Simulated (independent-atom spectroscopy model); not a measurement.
Simulated ion backscattering from a thin film (Rutherford cross sections with L'Ecuyer screening, mean atomic weights, no energy loss or resonances); ideal resolution, and atoms about as light as the ion give no peak. Conditions: 1 MeV ⁴He ions, scattering angle 150°.

Task: Every element of the compound shows at least one peak. Which elements are present, and in what ratio?

```csv
energy (keV),relative intensity
167,5.6
233,9.9
385,87.6
450,19.1
518,29.3
688,100.0
```

In this model the signal per atom, relative to the largest, is 0.0278 for the peak at 167, 0.0493 for the peak at 233, 0.146 for the peak at 385, 0.191 for the peak at 450, 0.293 for the peak at 518, 1.00 for the peak at 688.

Result: NaCaBe₂B₂O₆F. Assignments: 167 Be, 233 B, 385 O, 450 F, 518 Na, 688 Ca. Intensity over signal per atom gives Be 5.6/0.0278 ≈ 200, B 9.9/0.0493 ≈ 200, O 87.6/0.146 ≈ 600, F 19.1/0.191 ≈ 100, Na 29.3/0.293 ≈ 100, Ca 100.0/1.00 ≈ 100, in the ratio 2 : 2 : 6 : 1 : 1 : 1.
